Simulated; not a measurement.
Values for one crystal, relaxed and computed with plane-wave PAW PBE; other levels are named.

```yaml
volume_per_atom: 23.12 Å³
electronic_character: metallic (no gap)
Bulk modulus (Birch–Murnaghan fit): 95.3 GPa
Density of states at the Fermi level: 0.90 states/eV per atom (mean over ±0.08 eV)
Gap with spin–orbit coupling: none (metallic)
Pressure derivative B′: 3.5
```

Q: Which compound is it?
A) Be, hcp (Mg type)
B) Zr, P6/mmm (Zr on 1a, Zr on 2d)
C) Y, hcp (Mg type)
D) Cr, bcc (W type)

A: B, Zr, P6/mmm (Zr on 1a, Zr on 2d)

This is a known high-pressure phase of the composition, computed here at zero pressure and temperature. Symmetry was held in the PBE relaxation; its stability against distortions is not shown here. No spin polarisation was allowed. Spin–orbit coupling is left out wherever it is not named.

Potentials: the earlier of the program's two PAW sets.
